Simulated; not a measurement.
Al2Au (fluorite or antifluorite type), relaxed with LDA (plane waves, PAW): a = 5.956 Å, b = 5.956 Å, c = 5.956 Å, α = 90.00°, β = 90.00°, γ = 90.00°.

ΔH_f (eV/atom): -0.50
B₀ by P(V) fit (GPa): 121
K_Hill (GPa): 121
G_Hill (GPa): 42.9
highest Γ mode, no LO–TO term (cm⁻¹): 268
Θ_D (K): 300

Problem. The same phase is relaxed and computed with r²SCAN in the same code. What are the cell and these values now?

Solution. a = b = c = 6.0099 Å, α = β = γ = 90.00°.

ΔH_f (eV/atom): -0.49
B₀ by P(V) fit (GPa): 118
K_Hill (GPa): 118
G_Hill (GPa): 44.6
highest Γ mode, no LO–TO term (cm⁻¹): 262
Θ_D (K): 307

All cells were relaxed under the symmetry of their starts (and spin orders); stability against distortions was not tested throughout. Scalar-relativistic: spin–orbit coupling is off unless named, which matters more the heavier the elements.

Potentials: the earlier of the program's two PAW sets. The files were generated under PBE; for other functionals the program regenerates the frozen cores, and for LDA and PBEsol the local potential too.

The program is a plane-wave DFT code.

Formation energies count from the lowest solids of the elements computed at the same level, not from gases.
